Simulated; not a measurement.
AlN:
```xyz
2
Lattice="0.0000 2.1711 2.1711 2.1711 0.0000 2.1711 2.1711 2.1711 0.0000" Properties=species:S:1:pos:R:3 pbc="T T T"
Al     0.0000     0.0000     0.0000
N      1.0856     1.0856     1.0856
```

Cartesian axes are those of the cell as given.

Problem. Give the high-frequency dielectric tensor and the Born effective charge tensors of the independent atoms from DFPT, the unnamed program at the LDA level (PAW).

Solution. 
ε∞:
```
4.54  0.00  0.00
0.00  4.54  0.00
0.00  0.00  4.54
```
Z* of atom 1 (Al), rows: field, columns: displacement, in e:
```
2.55  0.00  0.00
0.00  2.55  0.00
0.00  0.00  2.55
```
Z* of atom 2 (N), rows: field, columns: displacement, in e:
```
-2.55   0.00   0.00
 0.00  -2.55   0.00
 0.00   0.00  -2.55
```

Space group F-43m (zinc blende). The LDA relaxation kept the symmetry of its start; phonons on a q-mesh show no instability.

Potentials: the later of the program's two PAW sets.
